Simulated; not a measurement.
## Nb: stiffness from a series of strains

```yaml
crystal:
  lattice:
    - [0.00000, 2.11500, 2.11500]
    - [2.11500, 0.00000, 2.11500]
    - [2.11500, 2.11500, 0.00000]
  atoms:
    - { symbol: Nb, position: [0.00000, 0.00000, 0.00000] }
```

The conventional cell has a = 4.230 Å, b = 4.230 Å, c = 4.230 Å, α = 90.00°, β = 90.00°, γ = 90.00°. Nb (atom 1) has 12 Nb at 2.99 Å as nearest neighbours.

The geometry is COD entry 1534903, unchecked; take it as a test cell.

These are results of DFT, PBEsol, all-electron LAPW, scalar-relativistic, not measurements.

Numerical set-up: a Γ-centred 13×13×13 k mesh, Fermi–Dirac smearing of 0.08 eV, basis error target 0.25 meV/atom, no spin polarisation.

The strain is applied along the Cartesian axes of the cell as listed (the other components stay zero). Fractional coordinates are held (clamped ions).

σ is the change of stress from the unstrained cell, whose pressure is -6.65 GPa (positive in compression); in σ tension is positive, so slopes are stress–strain coefficients at that pressure. In a metal the k mesh adds noise.

Only quantities that a quadratic follows smoothly over the whole series are listed; rougher ones are left out.

```tsv
εxx = εyy	σzz (GPa)	σxx (GPa)
-0.0300	-15.94	-7.13
-0.0200	-10.29	-4.57
0.0000	0.00	0.00
0.0100	4.55	2.10
0.0200	8.65	4.11
0.0300	12.30	6.02
```

Problem. Fit the series and read off the stiffness at zero strain.

Solution. Least-squares fits y = p0 + p1 x + p2 x² to the rows give σzz (GPa): p1 = 472, p2 = -2000; σxx (GPa): p1 = 218, p2 = -610. So 2 C12 = 472 GPa and C11 + C12 = 218 GPa.

Problem. One run, at εxx = εyy = -0.0100, is withheld. Predict its row.

Solution. The fits give -4.91, -2.25; the run gave -4.96, -2.21.

Run times: 7 timed runs behind this took 9.1 to 23 s of wall time each (median 20 s), on one thread of Arm Neoverse V1 or Arm Neoverse V2. Launch command: `dft run input.yaml --threads 1 --pin off --max-ram 3072MiB --backend cpu --events-out ev --progress --plain --runs-dir out`. The hosts were shared with other jobs. The program was a development build.
